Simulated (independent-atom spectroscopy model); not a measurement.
**Electron backscattering and penetration of MgTi₄O₈**

Material: MgTi₄O₈, density 3.719 g/cm³ (from a DFT-relaxed cell). Simulated by single-scattering Monte Carlo in a thick homogeneous target (6000 tracks per energy, so values carry statistical noise): Dirac partial-wave elastic cross sections of free atoms and continuous slowing down by the Joy-Luo formula, without straggling or secondary electrons. Tracks are followed down to 3 % of the beam energy or 100 eV, whichever is larger.

Input settings:

```yaml
task: "sem"
elements: ["Mg", "Ti", "O"]
counts: [1, 4, 8]
density: 3.719   # g/cm^3
beam_energy: [2, 3, 10]   # keV
tilt: 70   # deg
```

Beam tilt 70° from the normal.

```tsv
beam (keV)	backscatter coefficient	mean exit energy / beam energy	depth holding 99 % of tracks (nm)	median deposition depth (nm)	radius holding 90 % of exits (nm)
2	0.49	0.73	44	9.4	33
3	0.48	0.73	85	19	62
10	0.48	0.76	620	150	440
```

Run: 0.39 s of CPU time on 1 thread of Intel(R) Xeon(R) Processor @ 2.60GHz (shared host), peak memory 0.87 GiB.
